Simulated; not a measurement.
MgO:
```xyz
2
Lattice="0.0000 2.1072 2.1072 2.1072 0.0000 2.1072 2.1072 2.1072 0.0000" Properties=species:S:1:pos:R:3 pbc="T T T"
Mg     0.0000     0.0000     0.0000
O      2.1072     2.1072     2.1072
```

Tensor components refer to the Cartesian frame of this cell.

**Question.** Give the high-frequency dielectric tensor and the Born effective charge tensors of the independent atoms from DFPT, PBEsol in a plane-wave PAW code.

**Answer.** 
ε∞:
```
3.25  0.00  0.00
0.00  3.25  0.00
0.00  0.00  3.25
```
Z* of atom 1 (Mg), rows: field, columns: displacement, in e:
```
1.98  0.00  0.00
0.00  1.98  0.00
0.00  0.00  1.98
```
Z* of atom 2 (O), rows: field, columns: displacement, in e:
```
-1.98   0.00   0.00
 0.00  -1.98   0.00
 0.00   0.00  -1.98
```

Space group Fm-3m (rock salt). The cell was relaxed with PBEsol under the symmetry of its start; phonons on a q-mesh show no instability. The volume moved by -15 % from the start of the relaxation.

Potentials: the later of the program's two PAW sets.
